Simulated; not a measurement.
The relaxed structure here is a generated cell of Zr: the first start was made by placing the elements on the sites of a structure type, and the end was not matched to a known phase here, so it may be hypothetical. Known forms of Zr include space group No. 194.

One stationary structure of Zr. Space group Pm-3m (No. 221), simple cubic type. Method: PBE (plane waves to 420 eV, PAW, scalar-relativistic).

Space group Pm-3m (No. 221); a = b = c = 2.9124 Å, α = β = γ = 90.00°

```tsv
atom	site	symmetry	x	y	z
Zr	1a	m-3m	0.0000	0.0000	0.0000
```

```yaml
volume_per_atom: 24.70 Å³
density: 6.13 g/cm³
band_gap: zero (metallic)
Density of states at the Fermi level: about 1.5 states/eV/atom (0.05 eV Fermi–Dirac broadening, 16×16×16 k-mesh)
shortest_distances: Zr–Zr 2.91 Å
k-mesh: 16×16×16
```

Band energies at high-symmetry points (eV from the Fermi level; labels of this space group; no spin-orbit coupling), from −5 eV up to 2.2 eV:

| point | energies |
|---|---|
| Γ | -1.67 -1.67 |
| X | -2.01 -0.83 0.40 |
| M | -3.00 -0.29 |
| R | -1.50 -1.50 -1.50 |

No spin polarisation in the result.

The run could not lose the symmetry of its start: the end is stationary, and may be a saddle point rather than a minimum.
